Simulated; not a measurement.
With r²SCAN+D4 in a plane-wave PAW code, AlN in the rock salt structure (Fm-3m) relaxes to a = 4.026 Å. Al has 6 nearest neighbours from 2.01 Å (octahedral); N has 6 nearest neighbours from 2.01 Å (octahedral). Against the elements it lies at -1.52 eV/atom, with no fitted shifts.

It is gapped at this level: 5.61 eV (indirect). The valence maximum lies at Γ and the conduction minimum at X (3 equivalent valleys). HSE06 on the same cell gives 6.18 eV. The electron mass is 0.34, 0.34, 0.57 mₑ (principal values).

An equation-of-state fit gives a bulk modulus of 281 GPa. The relaxed-ion elastic constants in GPa are C11 = 482, C12 = 181, C44 = 343. The elastic constants imply a Debye temperature near 1250 K. Bader charges are Al +2.54, N -2.54 e.

This is a known high-pressure phase of the composition, computed here at zero pressure and temperature. Symmetry was held in the r²SCAN+D4 relaxation; its stability against distortions is not shown here. The volume moved by -38 % from the start of the relaxation. The references are the lowest solids computed at this level, not always the standard phases (solids in place of the gases).

Potentials: the later of the program's two PAW sets.
